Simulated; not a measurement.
Li$_{2}$O$_{2}$:
```
Li2O2
1.0
    3.12275     0.00000     0.00000
   -1.56138     2.70438     0.00000
    0.00000     0.00000     7.56491
Li O
4 4
Cartesian
  0.00000   0.00000   0.00000
  0.00000   0.00000   3.78246
  0.00000   1.80292   1.89123
  1.56138   0.90146   5.67369
  0.00000   1.80292   4.91214
  1.56138   0.90146   2.65278
  1.56138   0.90146   1.12968
  0.00000   1.80292   6.43524
```

This is the PBEsol-relaxed structure.

Q: All from DFT-PBEsol with PAW potentials, unless another level is named. Give the band gap.

A: 2.20 eV (smallest direct gap 2.21 eV).

Q: Predict the electron effective mass.

A: 0.42, 2.1, 2.1 mₑ (principal values).

Q: What about the conduction-band minimum?

A: at Γ.

Q: Predict the weight of the conduction-edge state by species (Voronoi cells).

A: O 83 %, Li 17 %.

Space group P6_3/mmc. The workflow started from a Materials Project entry (that database holds measured and hypothetical structures alike); the Crystallography Open Database files this formula in space group No. 194, but the cells were not matched. Whether it is the stable phase at ambient conditions was not checked. Symmetry was held in the PBEsol relaxation; its stability against distortions is not shown here.

Potentials: the later of the program's two PAW sets.
